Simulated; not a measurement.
Calculated with an electronic-structure code: Ag2PdO2, vacancy hop by nudged elastic band

Run with:

```bash
dft run input.yaml --threads 4 --pin off --max-ram 8192MiB --backend cpu --events-out ev --progress --plain --runs-dir out
```

Input:

```yaml
crystal:
  lattice:
    - [0.0, 6.024154, -3.0e-07]
    - [9.122706, 0.0, -4.6e-07]
    - [2.28067625, 1.50603825, -4.95549119]
  atoms:
    - { symbol: Pd, position: [0.00191255, -0.00241399, 0.00177219] }
    - { symbol: O, position: [0.18137232, 0.43475162, 0.27227136] }
    - { symbol: O, position: [0.32115099, 0.07020158, 0.7278689] }
    - { symbol: Ag, position: [0.17334007, 0.17857796, 0.28453154] }
    - { symbol: Ag, position: [0.3164353, 0.32288983, 0.71873285] }
    - { symbol: Pd, position: [-0.00042609, 0.49882199, -0.00029291] }
    - { symbol: O, position: [0.18553856, 0.93395782, 0.27463921] }
    - { symbol: O, position: [0.31618637, 0.57163929, 0.72404487] }
    - { symbol: Ag, position: [0.17531531, 0.67972998, 0.28711419] }
    - { symbol: Ag, position: [0.32012105, 0.82451347, 0.71114931] }
    - { symbol: Pd, position: [0.49608736, -0.0041938, 0.00995388] }
    - { symbol: O, position: [0.68259711, 0.4315906, 0.27224437] }
    - { symbol: O, position: [0.81113855, 0.07233432, 0.72365607] }
    - { symbol: Ag, position: [0.68770734, 0.17931878, 0.27301973] }
    - { symbol: Pd, position: [0.50238878, 0.49942211, -0.00475794] }
    - { symbol: O, position: [0.68162755, 0.9264631, 0.28301076] }
    - { symbol: O, position: [0.81713539, 0.56994712, 0.72534896] }
    - { symbol: Ag, position: [0.68565795, 0.67627502, 0.28262688] }
    - { symbol: Ag, position: [0.81440874, 0.82130876, 0.71710897] }
kpoints:
  mp_grid: { grid: [3, 2, 3] }
magnetization:
  spin_polarized: false
scf:
  occupations: { method: fermi_dirac, width: 0.1 }
hamiltonian:
  pseudopotentials: { kind: paw }
  xc: pbe
basis:
  ecutwfc: 420
neb:
  images: 3
  relax_end_points: true
  climbing: true
  f_tol: 0.1
  max_iterations: 40
  order_check: false
  final_atoms:
    - { symbol: Pd, position: [0.00191255, -0.00241399, 0.00177219] }
    - { symbol: O, position: [0.18137232, 0.43475162, 0.27227136] }
    - { symbol: O, position: [0.32115099, 0.07020158, 0.7278689] }
    - { symbol: Ag, position: [0.17334007, 0.17857796, 0.28453154] }
    - { symbol: Ag, position: [-0.17975982, 0.32122346, 0.70942882] }
    - { symbol: Pd, position: [-0.00042609, 0.49882199, -0.00029291] }
    - { symbol: O, position: [0.18553856, 0.93395782, 0.27463921] }
    - { symbol: O, position: [0.31618637, 0.57163929, 0.72404487] }
    - { symbol: Ag, position: [0.17531531, 0.67972998, 0.28711419] }
    - { symbol: Ag, position: [0.32012105, 0.82451347, 0.71114931] }
    - { symbol: Pd, position: [0.49608736, -0.0041938, 0.00995388] }
    - { symbol: O, position: [0.68259711, 0.4315906, 0.27224437] }
    - { symbol: O, position: [0.81113855, 0.07233432, 0.72365607] }
    - { symbol: Ag, position: [0.68770734, 0.17931878, 0.27301973] }
    - { symbol: Pd, position: [0.50238878, 0.49942211, -0.00475794] }
    - { symbol: O, position: [0.68162755, 0.9264631, 0.28301076] }
    - { symbol: O, position: [0.81713539, 0.56994712, 0.72534896] }
    - { symbol: Ag, position: [0.68565795, 0.67627502, 0.28262688] }
    - { symbol: Ag, position: [0.81440874, 0.82130876, 0.71710897] }
```

Origin of the cell: a database entry, scaled a little.

The cell is 2×2×1 cells of Ag2PdO2 with one Ag taken out; atom 5 (Ag) hops into the empty site, 3.00 Å away before the end points are relaxed. All atoms were shaken by about 0.02 Å first.

Output (shortened):

```
SCF iter   1: F=—  HF=-85548.547562 eV  Δρ=6.20e-3  dr2=8.62e-2  defer=76
SCF iter   2: F=—  HF=-85548.540273 eV  Δρ=2.41e-3  dr2=1.14e-2  defer=84
SCF iter   3: F=—  HF=-85548.539125 eV  Δρ=1.08e-3  dr2=5.13e-3  defer=84
[… 3 lines left out …]
SCF iter   7: F=—  HF=-85548.537954 eV  Δρ=2.27e-5  dr2=9.77e-7  defer=84
SCF iter   8: F=—  HF=-85548.537954 eV  Δρ=8.24e-6  dr2=1.49e-7  defer=84
SCF iter   9: F=-85548.537954 eV  HF=-85548.537954 eV  Δρ=2.40e-6  dr2=1.28e-8
NEB iter   1: max|band force component| = 6.564e-1 eV/Å  barrier→ = 0.2026 eV  barrier← = 0.2030 eV  Δτ_max = 0.0688 Å  (49 SCF iters)
NEB iter   2: max|band force component| = 3.530e-1 eV/Å  barrier→ = 0.1048 eV  barrier← = 0.1053 eV  CI = image 2  Δτ_max = 0.0862 Å  (27 SCF iters)
NEB iter   3: max|band force component| = 8.832e-2 eV/Å  barrier→ = 0.0817 eV  barrier← = 0.0821 eV  CI = image 2  Δτ_max = 0.0332 Å  (25 SCF iters)
NEB iter   4: max|band force component| = 1.801e-1 eV/Å  barrier→ = 0.0763 eV  barrier← = 0.0768 eV  CI = image 2  Δτ_max = 0.0263 Å  (8 SCF iters)
NEB iter   5: max|band force component| = 6.056e-2 eV/Å  barrier→ = 0.0752 eV  barrier← = 0.0756 eV  CI = image 2  Δτ_max = 0.0000 Å  (23 SCF iters)
--- NEB band (5 images, 5 band iterations, 132 SCF iterations, 63 more in tests of the images' electronic states and relaxations of end points) ---
  forward barrier  = 0.075161 eV
  backward barrier = 0.075589 eV
  lagrangian_above_aufbau_ev (what the smearing adds, to first order; not taken off the barriers): saddle image -0.089352 eV, end points -0.103606 and -0.100724 eV
  climbing image's point = of an order that was not read
  energies are F+E_penalty+E_count in eV, relative to image 0
  image     s (Å)  Δ vs image 0  max|band force component| (eV/Å)
      0    0.0000      0.000000                                 —
      1    0.7213      0.054204                          6.056e-2
  *   2    1.4425      0.075161                          1.977e-2
      3    2.2530      0.033408                          4.781e-2
      4    3.0633     -0.000427                                 —
```

The converged band:

| image | path over all atoms (Å) | ΔF (eV) | Ag x | y | z (Å) |
| --- | --- | --- | --- | --- | --- |
| 0 | 0.00 | 0.000 | 4.58 | 3.04 | -3.54 |
| 1 | 0.72 | 0.054 | 4.57 | 2.33 | -3.62 |
| 2 | 1.44 | 0.075 | 4.57 | 1.62 | -3.67 |
| 3 | 2.25 | 0.033 | 4.56 | 0.82 | -3.66 |
| 4 | 3.06 | 0.000 | 4.58 | 0.03 | -3.54 |

Highest image (2), forces in eV/Å:

```xyz
19
Lattice="0.000 6.024 0.000 9.123 0.000 0.000 2.281 1.506 -4.955" Properties=species:S:1:pos:R:3:forces:R:3 pbc="T T T" image=2
Pd   -0.080   -0.008    0.025   -0.001    0.005   -0.005
O     4.510    1.492   -1.395   -0.012    0.001   -0.005
O     2.178    3.005   -3.551   -0.007   -0.012   -0.005
Ag    2.270    1.520   -1.260    0.003    0.001    0.004
Ag    4.569    1.616   -3.673    0.000   -0.004    0.010
Pd    4.637   -0.028   -0.039    0.009   -0.003   -0.012
O     9.159    1.508   -1.339    0.009   -0.014    0.006
O     6.967    2.994   -3.618   -0.005    0.004    0.005
Ag    6.846    1.506   -1.424    0.001    0.001   -0.001
Ag    9.133    3.000   -3.520    0.008    0.008   -0.002
Pd   -0.014    3.008    0.043   -0.010    0.004    0.003
O     4.515    4.494   -1.376   -0.016    0.007   -0.009
O     2.171    6.020   -3.564    0.002   -0.003    0.001
Ag    2.298    4.533   -1.327    0.001    0.005   -0.003
Pd    4.587    3.001   -0.028    0.005    0.002    0.003
O     9.159    4.506   -1.343    0.020   -0.002    0.003
O     6.981    6.005   -3.611   -0.011    0.005    0.005
Ag    6.800    4.502   -1.517   -0.001   -0.003    0.007
Ag    9.140    6.008   -3.557    0.003   -0.002   -0.006
```

Barrier of this path: 0.08 eV forwards, 0.08 eV backwards, after 5 band iterations.

Caveats: no moments, though an odd count or open d shells may carry them; the k mesh is coarse if the cell is a metal; a small cell with a neutral vacancy and no spin, whose shape can make like sites unlike; the cell is held at a rescaled volume, and strain moves barriers; the hop was drawn among near neighbours and need not be the easiest path; few images and a loose tolerance, and neither the top nor the ends were tested for their order.

Time: 2.6 min on 4 threads of Intel(R) Xeon(R) 6975P-C (Granite Rapids), with other jobs on the host, peak memory 2.2 GiB, from the program's own first density.
